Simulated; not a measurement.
Si in space group Fd-3m (No. 227; Si on 8a, Si on 32e, Si on 96g) at seven volumes, plane-wave PAW PBE, atoms relaxed in the fixed cubic cell at each. One row is withheld.

| V (Å³/atom) | P (GPa) |
|---|---|
| 21.444 | 7.04 |
| 22.151 | ? |
| 22.858 | 1.98 |
| 23.565 | 0.00 |
| 24.272 | -1.73 |
| 24.979 | -3.18 |
| 25.686 | -4.40 |

Task: Fit the shown pressures and predict the withheld one.

Result: Third-order Birch–Murnaghan: P = (3/2)B₀(x^(7/2) − x^(5/2))[1 + (3/4)(B′ − 4)(x − 1)] with x = (V₀/V)^(2/3). Least squares on the six rows gives V₀ = 23.560 Å³/atom, B₀ = 61.29 GPa, B′ = 4.24. At V = 22.151, x = 1.0420 and P = 4.31 GPa. The run itself gave 4.31 GPa.

The workflow started from a Materials Project entry (that database holds measured and hypothetical structures alike). Its sites differ from those of the usual phase in this space group: another stacking or structure type. Symmetry was held in the PBE relaxation; whether a distortion lowers the energy is not shown.

Potentials: the earlier of the program's two PAW sets.
